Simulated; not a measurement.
Input:

Input:
```yaml
crystal:
  lattice:
    - [-2.5784080206, 2.5784080206, 2.5784080206]
    - [2.5784080206, -2.5784080206, 2.5784080206]
    - [2.5784080206, 2.5784080206, -2.5784080206]
  atoms:
    - { symbol: K, position: [0.0, 0.0, 0.0] }
kpoints:
  mp_grid: { grid: [11, 11, 11] }
basis: { xc_grid: 2 }
hamiltonian:
  xc: pbe
  dispersion: d3bj
  pseudopotentials: { paw: { folder: ./paw }, kind: paw }
scf:
  occupations: { method: gaussian, width: 0.1 }
relax:
  f_tol: 0.01
  max_steps: 60
  cell: { stress_tol: 0.004 }
output: { eigenvalues: true }
```

Output (shortened):

```
Pseudopotential: K, paw, valence charge 9
Functional definition: PBE
Crystal: 1 atoms, lattice volume = 68.567 Å³
Basis set: ecut = 420 eV, 1409 PW (Γ), exchange–correlation on 60×60×60 points (8 copies of the dense FFT grid, shifted against one another)
Bands: 9, of which v1, the nominal top of the filled ones, is band 5 counted from 1 (4 counted from 0)
Symmetry: 48 space group operations
Space group: Im-3m (ITA 229), of the structure as read, at distance tolerance 4.1e-5 Å
k-points: 56 of 1331
SCF iter   1: F=—  HF=-1537.910695 eV  |F-HF|=—  |Δ(HF+E_count)|=         —  Δρ=3.48e-3  dr2=1.95e-2  ethr=3.10e-3  ⟨swp⟩=5.1  Hψ=3671  notcnv=0
preconditioner: auto → none
SCF iter   2: F=—  HF=-1537.905403 eV  |F-HF|=—  |Δ(HF+E_count)|=   5.29e-3  Δρ=1.31e-3  dr2=2.32e-3  ethr=2.16e-4  ⟨swp⟩=2.9  Hψ=1347  notcnv=0  defer=13
SCF iter   3: F=—  HF=-1537.905694 eV  |F-HF|=—  |Δ(HF+E_count)|=   2.90e-4  Δρ=4.26e-4  dr2=2.14e-4  ethr=2.58e-5  ⟨swp⟩=1.0  Hψ=487  notcnv=0  defer=15
SCF iter   4: F=—  HF=-1537.905767 eV  |F-HF|=—  |Δ(HF+E_count)|=   7.29e-5  Δρ=4.98e-5  dr2=9.01e-7  ethr=2.38e-6  ⟨swp⟩=2.2  Hψ=684  notcnv=0  defer=15
SCF iter   5: F=—  HF=-1537.905765 eV  |F-HF|=—  |Δ(HF+E_count)|=   1.29e-6  Δρ=8.42e-6  dr2=3.75e-8  ethr=1.11e-9  ⟨swp⟩=7.1  Hψ=3179  notcnv=0
SCF iter   6: F=-1537.905765 eV  HF=-1537.905765 eV  |F-HF|=2.35e-10  |Δ(HF+E_count)|=   1.65e-8  Δρ=1.25e-6  dr2=5.66e-10  ethr=4.17e-10  ⟨swp⟩=2.0  Hψ=1618  notcnv=0
SCF 1 converged in 6 iterations: F = -1537.905765 eV  dr2 = 5.66e-10
relax step   1: F+E_penalty+E_count = -1537.90576534 eV  Δ(F+E_penalty+E_count) = +0.000e0 eV  max|allowed force component| = 0.000e0 eV/Å  Δτ_max = 0.0000 Å  P = +0.010 GPa  Ω = 68.567 Å³  (6 SCF iters, dr2 threshold 1.00e-7 eV, accepted)
Crystal: 1 atoms, lattice volume = 68.587 Å³
iter 1 solved again at ethr=1.13e-11 eV; its pass at ethr=3.10e-3 eV (dr2=1.01e-9 eV) is discarded
SCF iter   1: F=—  HF=-1537.905767 eV  |F-HF|=—  |Δ(HF+E_count)|=         —  Δρ=1.15e-6  dr2=7.42e-10  ethr=1.13e-11  ⟨swp⟩=3.3  Hψ=4368  notcnv=0
preconditioner: auto → none
SCF iter   2: F=-1537.905766 eV  HF=-1537.905766 eV  |F-HF|=8.64e-11  |Δ(HF+E_count)|=   9.63e-7  Δρ=6.32e-7  dr2=1.69e-10  ethr=2.73e-12  ⟨swp⟩=2.0  Hψ=1704  notcnv=0
SCF 2 converged in 2 iterations: F = -1537.905766 eV  dr2 = 1.69e-10
relax step   2: F+E_penalty+E_count = -1537.90576642 eV  Δ(F+E_penalty+E_count) = -1.081e-6 eV  max|allowed force component| = 0.000e0 eV/Å  Δτ_max = 0.0000 Å  P = +0.009 GPa  Ω = 68.587 Å³  energy of the carried Pulay correction = -7.708e-8 eV  (2 SCF iters, …
Crystal: 1 atoms, lattice volume = 68.730 Å³
iter 1 solved again at ethr=1.14e-9 eV; its pass at ethr=3.10e-3 eV (dr2=1.03e-7 eV) is discarded
SCF iter   1: F=—  HF=-1537.905771 eV  |F-HF|=—  |Δ(HF+E_count)|=         —  Δρ=6.85e-6  dr2=8.54e-8  ethr=1.14e-9  ⟨swp⟩=2.5  Hψ=4186  notcnv=0
preconditioner: auto → none
SCF iter   2: F=—  HF=-1537.905770 eV  |F-HF|=—  |Δ(HF+E_count)|=   1.02e-6  Δρ=3.35e-6  dr2=1.19e-8  ethr=9.49e-10  ⟨swp⟩=2.6  Hψ=770  notcnv=0
SCF iter   3: F=—  HF=-1537.905770 eV  |F-HF|=—  |Δ(HF+E_count)|=   2.46e-9  Δρ=8.17e-7  dr2=6.20e-10  ethr=1.32e-10  ⟨swp⟩=1.0  Hψ=504  notcnv=0
SCF iter   4: F=-1537.905770 eV  HF=-1537.905770 eV  |F-HF|=1.59e-12  |Δ(HF+E_count)|=  3.30e-10  Δρ=1.03e-7  dr2=3.11e-12  ethr=2.10e-12  ⟨swp⟩=3.9  Hψ=1412  notcnv=0
SCF 3 converged in 4 iterations: F = -1537.905770 eV  dr2 = 3.11e-12
relax step   3: F+E_penalty+E_count = -1537.90576973 eV  Δ(F+E_penalty+E_count) = -3.315e-6 eV  max|allowed force component| = 0.000e0 eV/Å  Δτ_max = 0.0000 Å  P = +0.000 GPa  Ω = 68.730 Å³  energy of the carried Pulay correction = -6.273e-7 eV  (4 SCF iters, …
Crystal: 1 atoms, lattice volume = 68.730 Å³
iter 1 solved again at ethr=2.37e-7 eV; its pass at ethr=3.10e-3 eV (dr2=2.14e-5 eV) is discarded
SCF iter   1: F=—  HF=-1537.905772 eV  |F-HF|=—  |Δ(HF+E_count)|=         —  Δρ=4.75e-7  dr2=1.84e-11  ethr=2.37e-7  ⟨swp⟩=3.2  Hψ=5248  notcnv=0
preconditioner: auto → none
SCF iter   2: F=—  HF=-1537.905770 eV  |F-HF|=—  |Δ(HF+E_count)|=   1.45e-6  Δρ=3.08e-7  dr2=1.03e-11  ethr=2.04e-13 (applied; sched 1.00e-12)  ⟨swp⟩=3.6  Hψ=1024  notcnv=0
SCF iter   3: F=—  HF=-1537.905770 eV  |F-HF|=—  |Δ(HF+E_count)|=  6.14e-12  Δρ=8.40e-8  dr2=9.47e-13  ethr=1.14e-13 (applied; sched 1.00e-12)  ⟨swp⟩=2.0  Hψ=743  notcnv=0
SCF iter   4: F=—  HF=-1537.905770 eV  |F-HF|=—  |Δ(HF+E_count)|=  2.27e-13  Δρ=2.66e-8  dr2=1.46e-13  ethr=1.05e-14 (applied; sched 1.00e-12)  ⟨swp⟩=2.1  Hψ=757  notcnv=0
SCF iter   5: F=-1537.905770 eV  HF=-1537.905770 eV  |F-HF|=4.55e-13  |Δ(HF+E_count)|=  4.55e-13  Δρ=1.20e-8  dr2=3.05e-14  ethr=1.00e-12  ⟨swp⟩=3.0  Hψ=1236  notcnv=0
SCF 4 converged in 5 iterations: F = -1537.905770 eV  dr2 = 3.05e-14
relax step   4: F+E_penalty+E_count = -1537.90577032 eV  Δ(F+E_penalty+E_count) = -5.855e-7 eV  max|allowed force component| = 0.000e0 eV/Å  Δτ_max = 0.0000 Å  P = +0.000 GPa  Ω = 68.730 Å³  stress off target by 1.05e-5 GPa  SCF on the basis re-selected at …
basis re-selected at this cell: Δ(F+E_penalty+E_count) = -5.855e-7 eV, ΔP =  0.000 GPa vs the last step
SCF converged after 5 iterations
Stability not checked: this state was not tested for a lower state beside it, because too few of the mixer's solves of this state at the end of the SCF gave a …
Free energy (F): -1537.905770 eV
Harris-Foulkes:  -1537.905770 eV  (|F-HF|=4.55e-13)
Internal energy: -1537.902872 eV  (E = F + TS)
E sigma→0 (E₀):  -1537.904321 eV
Entropy (-TS):   -0.002899 eV (-2.899 meV/atom)
Fermi energy:    2.072932 eV
--- Per-component energies (eV) ---
  E_band       = -140.048089
  E_kinetic    = 253.001774
  E_local      = -739.768847  (includes V_loc(G=0)·N_el)
  E_nonlocal   = 13.093046
  E_hartree    = 263.348212
  E_xc         = -134.064606
  E_vxc        = -163.610820  (∫ρ·V_xc dr)
  E_paw        = -782.153771  (= ΣΔE_a)
  E_vpaw       = -29.459658  (= ΣTr[D̂ρ^β])
  E_aug_tail   = -0.000004  (compensation charges beyond the density's cutoff)
  E_ewald      = -411.237063
  E_disp       = -0.121612  (pairwise vdW)
  E_smearing   = -0.002899  (= −TS)
  E_closure    = 0.000000  (closes the sum)
  Σ components = -1537.905770   (vs F -1537.905770, Δ=0.00e0)
  [band-id]    e_kinetic+e_local+e_nonlocal+2·e_hartree+e_vxc+e_vpaw+e_augmentation_tail = -140.048086   (vs E_band -140.048089, Δ=2.55e-6)
--- Forces (eV/Å), atoms counted from 1 ---
  atom   1  K      0.00000000     0.00000000     0.00000000
  max |Σ_I F_I| component: 0.0 eV/Å
--- Stress (GPa, compression-positive) ---
        0.000011       0.000000       0.000000
        0.000000       0.000011       0.000000
        0.000000       0.000000       0.000011
  P = ⅓ Tr σ = 0.0000 GPa (0.000 kbar)
--- Band table (eV; the first three rows and the last of 56) ---
  k-point 0: bands = ["-30.0461", "-13.4909", "-13.4909", "-13.4909", "-0.2088", "6.3938", "6.3938", "6.3938", "7.3321"]
  k-point 1: bands = ["-30.0457", "-13.4978", "-13.4931", "-13.4909", "-0.1002", "6.2357", "6.2574", "6.4819", "7.1543"]
  k-point 2: bands = ["-30.0445", "-13.5163", "-13.4992", "-13.4909", "0.2192", "5.6356", "5.9494", "6.7427", "7.0895"]
  k-point 55: bands = ["-30.0362", "-13.5521", "-13.5510", "-13.5510", "3.5655", "3.7225", "5.6682", "5.6848", "5.6848"]
--- Relaxed structure (3 steps of the walk, 3 accepted, 1 SCFs on fresh bases) ---
  F+E_penalty+E_count = -1537.90577032 eV   max|allowed force component| = 0.000e0 eV/Å   (the final SCF, on the basis selected at the relaxed cell)
  cell:  # Å, volume = 68.7295 Å³
    - [-2.580444327535338, 2.580444327535338, 2.580444327535338]
    - [2.580444327535338, -2.580444327535338, 2.580444327535338]
    - [2.580444327535338, 2.580444327535338, -2.580444327535338]
  atoms:
    - { symbol: K, position: [0.0, 0.0, 0.0] }
```

Cost: around 9 core-seconds (rough) on shared cores.

The cell was relaxed with PBE+D3(BJ) under the symmetry of its start. The pairwise dispersion correction was not fitted to metals.

Potentials: the earlier of the program's two PAW sets.

The program is a plane-wave DFT code.
